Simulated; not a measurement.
Values for one crystal, relaxed and computed with r²SCAN (plane waves, PAW); other levels are named.

```yaml
volume_per_atom: 28.87 Å³
electronic_character: metallic (no gap)
Formation energy from the elements (no fitted shifts): -0.48 eV/atom
Density of states at the Fermi level: 0.78 states/eV per atom (mean over ±0.08 eV)
```

**Question.** Which compound is it?
(A) La2In, P6_3/mmc (La on 2a, La on 2d, In on 2c)
(B) NbRh, L1₀ or tetragonal B2
(C) In3Pd2, La2O3 or Ni2Al3 type
(D) Gd2In, P6_3/mmc (Gd on 2d, Gd on 2a, In on 2c)

**Answer.** D, Gd2In, P6_3/mmc (Gd on 2d, Gd on 2a, In on 2c)

The first step of the workflow began from a Materials Project structure, measured or hypothetical; the Crystallography Open Database files this formula in space group No. 194, but the cells were not matched. Whether it is the stable phase at ambient conditions was not checked. The cell was relaxed with r²SCAN under the symmetry of its start; its stability against distortions is not shown here. Spin order of the final state: ferromagnetic, chosen from 3 collinear starts compared on coarse meshes (ties went to the first, and starts can fall back to one state), not a proven ground state. Caveat: open 4f shells can settle in a state that is not the lowest. Other orbital occupations within this spin state were not tried. No Hubbard U is applied. The references are the lowest solids computed at this level, not always the standard phases. Scalar-relativistic: spin–orbit coupling is off unless named, which matters more the heavier the elements.

Potentials: the later of the program's two PAW sets.
